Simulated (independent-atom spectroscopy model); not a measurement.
Calculated for a thin film: kinematic factor at the mean atomic weight, Rutherford cross section in the laboratory frame with L'Ecuyer screening, area = atoms × cross section. Energy loss, isotope splitting and nuclear resonances are left out, resolution is ideal, and atoms about as light as the ion give no peak. Conditions: 2.3 MeV ⁴He ions, scattering angle 170°.

Q: Which composition gives this spectrum?

| energy (keV) | relative intensity |
| --- | --- |
| 1754 | 21.8 |
| 1831 | 80.2 |
| 2060 | 100.0 |

In this model the signal per atom, relative to the largest, is 0.218 for the peak at 1754, 0.267 for the peak at 1831, 1.00 for the peak at 2060.

A. Nd₄Ga₁₈Ni
B. NdGa₃Ni
C. NdGa₄Ni
D. NdGaNi

A: B. Assignments: 1754 Ni, 1831 Ga, 2060 Nd. Intensity over signal per atom gives Ni 21.8/0.218 ≈ 100, Ga 80.2/0.267 ≈ 300, Nd 100.0/1.00 ≈ 100, in the ratio 1 : 3 : 1.
